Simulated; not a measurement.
Ge$_{4}$Ir in space group P3_121 (No. 152; Ge on 3a, Ge on 3a, Ge on 6c, Ir on 3b) at seven volumes, plane-wave PAW PBEsol, shape and atoms relaxed at each. One row is withheld.

| V (Å³/atom) | P (GPa) |
|---|---|
| 15.733 | 14.59 |
| 16.252 | 8.86 |
| 16.770 | 4.04 |
| 17.289 | 0.00 |
| 17.808 | -3.39 |
| 18.326 | -6.21 |
| 18.845 | ? |

Fit the shown pressures and predict the withheld one.

P = (3/2)B₀(x^(7/2) − x^(5/2))[1 + (3/4)(B′ − 4)(x − 1)] with x = (V₀/V)^(2/3). Least squares on the six rows gives V₀ = 17.290 Å³/atom, B₀ = 123 GPa, B′ = 4.85. At V = 18.845, x = 0.9442 and P = -8.60 GPa. The run itself gave -8.54 GPa.

The workflow started from a Materials Project entry (that database holds measured and hypothetical structures alike); the Crystallography Open Database copy checked does not list it. Its standing as an ambient phase is unchecked. The cell was relaxed with PBEsol under the symmetry of its start; its stability against distortions is not shown here. No spin polarisation was allowed. Scalar-relativistic: spin–orbit coupling is off unless named, which matters more the heavier the elements.

Potentials: the later of the program's two PAW sets.
